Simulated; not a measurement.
Unnamed-code input:

Unnamed-code input:
```yaml
crystal:
  lattice:
    - [3.8189550456, 0.0, 0.0]
    - [0.0, 3.8189550456, 0.0]
    - [0.0, 0.0, 3.8189550456]
  atoms:
    - { symbol: N, position: [0.0, 0.0, 0.0] }
    - { symbol: Cu, position: [0.5, 0.0, 0.0] }
    - { symbol: Cu, position: [0.0, 0.0, 0.5] }
    - { symbol: Cu, position: [0.0, 0.5, 0.0] }
kpoints:
  mp_grid: { grid: [5, 5, 5] }
hamiltonian:
  xc: hse06
  pseudopotentials: { kind: paw }
scf:
  occupations: { method: fixed }
checkpoint: { read: static.run }
output: { bader: true, populations: true }
```

Output (shortened):

```
WARN checkpoint.read: basis.xc_grid differs: saved 2, current 1 (points along each axis for each point of the dense box …
WARN checkpoint.read: where the exact-exchange loop starts from the saved orbitals it accepts no state on its first cycle, because this run solves another …
Pseudopotentials: kind: paw
Pseudopotential: N, paw, valence charge 5
Pseudopotential: Cu, paw, valence charge 19
Functional definition: HSE06
davidson cushion auto → on  (no smearing: the cushion is to keep the highest requested band from converging to the state above it …
Crystal: 4 atoms, lattice volume = 55.697 Å³
Basis set: ecut = 420 eV, 1045 PW (Γ)
Bands: 38, of which v1, the nominal top of the filled ones, is band 31 counted from 1 (30 counted from 0)
Symmetry: 48 space group operations
Space group: Pm-3m (ITA 221), of the structure as read, at distance tolerance 3.8e-5 Å
k-points: 10 of 125
PAW frozen core: N, regenerated for the run's functional, and the local potential with it
PAW frozen core: Cu, regenerated for the run's functional, and the local potential with it
Initial density: read from a saved state, or passed on in memory by an earlier SCF of this step, an earlier step, the calling program or the single point that …
Initial wavefunctions: those read from a saved state, or passed on in memory by an earlier step or the calling program
Eigensolver: davidson
Functional: x = pbe(κ = 0.804, μ = 0.2195149727645171) + 0.25 (exact − pbe) at short range (hse, ω = 0.20786987370883472 Å⁻¹), c = pbe(β = 0.06672455060314922); HSE06 as pw.x's `hse` composes it (authors' and Libxc's form: `xc: wpbeh`)
Exchange kernel: α = 0.2500, screened, ω = 0.2079 Å⁻¹, Wigner–Seitz truncation, v(0) = 1044.3388 eV·Å³, q-mesh 5×5×5, nearest image of the exchange supercell L …
Frozen-core exchange: fock
iter 1 solved again at ethr=5.62e-10 eV; its pass at ethr=1.00e-1 eV (dr2=3.49e-7 eV) is discarded
SCF iter   1: F=—  HF=-20255.592612 eV  |F-HF|=—  |Δ(HF+E_count)|=         —  Δρ=3.00e-5  dr2=5.05e-7  ethr=5.62e-10  ⟨swp⟩=3.8  Hψ=1602  notcnv=0
preconditioner: auto → none
SCF iter   2: F=—  HF=-20255.592612 eV  |F-HF|=—  |Δ(HF+E_count)|=   1.18e-8  Δρ=3.57e-5  dr2=4.28e-7  ethr=5.62e-10  ⟨swp⟩=4.0  Hψ=1155  notcnv=0
iter 3 solved again at ethr=2.73e-11 eV; its pass at ethr=5.62e-10 eV (dr2=1.69e-8 eV) is discarded
SCF iter   3: F=-20255.592612 eV  HF=-20255.592612 eV  |F-HF|=1.02e-8  |Δ(HF+E_count)|=   1.12e-7  Δρ=5.61e-6  dr2=6.29e-8  ethr=2.73e-11  ⟨swp⟩=2.3  Hψ=1835  notcnv=0
SCF 1 converged in 3 iterations: F = -20255.592612 eV  dr2 = 6.29e-8
hybrid outer 1: dexx = +1.638e-7 eV, tail = 2.40e-6 eV
Crystal: 4 atoms, lattice volume = 55.697 Å³
Initial density: handed on by an earlier stage of this run
Initial wavefunctions: those handed on with the density
Exchange kernel: α = 0.2500, screened, ω = 0.2079 Å⁻¹, Wigner–Seitz truncation, v(0) = 1044.3388 eV·Å³, q-mesh 5×5×5, nearest image of the exchange supercell L …
Frozen-core exchange: fock
SCF iter   1: F=—  HF=-20255.592631 eV  |F-HF|=—  |Δ(HF+E_count)|=         —  Δρ=2.43e-5  dr2=2.72e-7  ethr=1.94e-8  ⟨swp⟩=2.0  Hψ=840  notcnv=0
preconditioner: auto → none
iter 2 solved again at ethr=2.53e-11 eV; its pass at ethr=4.30e-10 eV (dr2=1.57e-8 eV) is discarded
SCF iter   2: F=-20255.592631 eV  HF=-20255.592631 eV  |F-HF|=1.29e-8  |Δ(HF+E_count)|=   6.52e-8  Δρ=5.88e-6  dr2=3.84e-8  ethr=2.53e-11  ⟨swp⟩=3.0  Hψ=1840  notcnv=0
SCF 2 converged in 2 iterations: F = -20255.592631 eV  dr2 = 3.84e-8
hybrid outer 2: dexx = +1.202e-7 eV, tail = 1.20e-7 eV, Δε = 6.65e-4 eV (about 2.71e-4 eV left of the loop's levels)
hybrid SCF converged: 2 outer / 5 inner (+0 warm-up), last move |dexx| = 1.20e-7 eV, tail = 1.20e-7 eV
Stability not checked (fock_operator)
Free energy (F): -20255.592631 eV
Frozen-core exchange: fock
Harris-Foulkes:  -20255.592631 eV  (|F-HF|=1.29e-8)
Internal energy: -20255.592631 eV  (E = F + TS)
E sigma→0 (E₀):  -20255.592631 eV
Fermi energy:    9.872609 eV
--- Per-component energies (eV) ---
  E_band       = -1569.643056
  E_kinetic    = 1030.348440
  E_local      = -15544.722994  (includes V_loc(G=0)·N_el)
  E_nonlocal   = 1254.271823
  E_hartree    = 6882.936063
  E_xc         = -260.113518
  E_vxc        = -331.478313  (∫ρ·V_xc dr)
  E_exx        = -340.523921  (= α·E_x^exact, valence–valence)
  E_paw        = -4868.435445  (= ΣΔE_a)
  E_vpaw       = -1062.874666  (= ΣTr[D̂ρ^β])
  E_aug_tail   = 0.000989  (compensation charges beyond the density's cutoff)
  E_ewald      = -8408.656124
  E_core_change = -0.697944  (= ΣΔE_core)
  E_smearing   =  0.000000  (= −TS)
  E_closure    =  0.000000  (closes the sum)
  Σ components = -20255.592631   (vs F -20255.592631, Δ=3.64e-12)
  [band-id]    e_kinetic+e_local+e_nonlocal+2·e_hartree+e_vxc+2·e_exx+e_vpaw+e_augmentation_tail = -1569.630437   (vs E_band -1569.643056, Δ=1.26e-2)
--- Band table (eV; the first three rows and the last of 10) ---
  k-point 0: bands = ["-107.5803", "-107.5727", "-107.5727", "-63.5479", "-63.5479", "-63.5479", "-63.3134", "-63.3134", "-63.3134", "-63.3105", "-63.3105", "-63.3105", "-7.8543", "4.6639", "5.4621", "5.4621", "5.4621", "5.4741", "5.4741", "5.4741", "5.9759", "5.9759", "7.0305", "7.0305", "7.0305", "7.4813", "7.4813", "7.5730", "7.5730", "7.5730", "7.6844", "12.5066", "17.1279", "17.1279"]
  k-point 1: bands = ["-107.5796", "-107.5735", "-107.5729", "-63.5476", "-63.5476", "-63.5470", "-63.3141", "-63.3134", "-63.3134", "-63.3111", "-63.3111", "-63.3107", "-7.7082", "4.0768", "4.8200", "4.8200", "5.0969", "5.5002", "5.9635", "5.9635", "6.0217", "6.1398", "6.9906", "7.0433", "7.0433", "7.4854", "7.5731", "7.5839", "7.8241", "7.8417", "7.8417", "12.9328", "15.7427", "17.3908"]
  k-point 2: bands = ["-107.5782", "-107.5750", "-107.5728", "-63.5470", "-63.5470", "-63.5454", "-63.3152", "-63.3132", "-63.3132", "-63.3119", "-63.3119", "-63.3108", "-7.4504", "2.7386", "4.4113", "4.4113", "5.5668", "5.6895", "6.1227", "6.1227", "6.2293", "6.4922", "6.9214", "7.0408", "7.0408", "7.3276", "7.4300", "7.5016", "7.5734", "8.3238", "8.3238", "13.2669", "14.9167", "18.2658"]
  k-point 9: bands = ["-107.5758", "-107.5751", "-107.5751", "-63.5800", "-63.5282", "-63.5282", "-63.3297", "-63.3295", "-63.3295", "-63.2967", "-63.2967", "-63.2963", "-6.6088", "2.2181", "2.2181", "2.2521", "5.8528", "6.3443", "6.3443", "6.4835", "6.6135", "6.7147", "6.7147", "7.1687", "7.1687", "7.3669", "7.3669", "7.5901", "9.0155", "9.8726", "9.8726", "12.9776", "12.9776", "12.9971"]
  band table: 34 of 34 bands, residual norms ≤ 1.0e-3 eV
  guard bands above this table: 4 of the run's 38 bands. The solve was not asked for them (output.publish_guard_bands: true or output.eigenvalues …
--- Löwdin populations: 4 sites ---
  site symbol       q [e]
     0      N      6.2366
     1     Cu     18.5013
     2     Cu     18.5013
     3     Cu     18.5013
  spilling = 0.004188 (of n_electrons = 62.000000)
--- Bader charges: 4 sites ---
  site symbol  charge [e]  shift [e]
     0      N     -1.3690     0.0153
     1     Cu      0.4563     0.0051
     2     Cu      0.4563     0.0051
     3     Cu      0.4563     0.0051
  shift: an alarm, by how much a part of what the PAW files miss would move the charge. Where it is large, compare
  with a run on PAW files of another source; a small one proves nothing
  estimated error of the sums over rays = 1.8e-4 e
```

Cost: about 50 core-seconds (a rough figure) on shared cores.

The HSE06 relaxation, on a 6×6×6 mesh, ended at a stress of 0.004 GPa and a gap of 0.97 eV. The 5×5×5 mesh here leaves out the zone-boundary points, so the gap can't be read from its band table. The HSE06 relaxation kept the symmetry of its start. The run is not spin-polarised. The volume moved by 25 % from the start of the PBEsol relaxation that came before the HSE06 one.

Potentials: the later of the program's two PAW sets.

The unnamed code is a plane-wave DFT program.
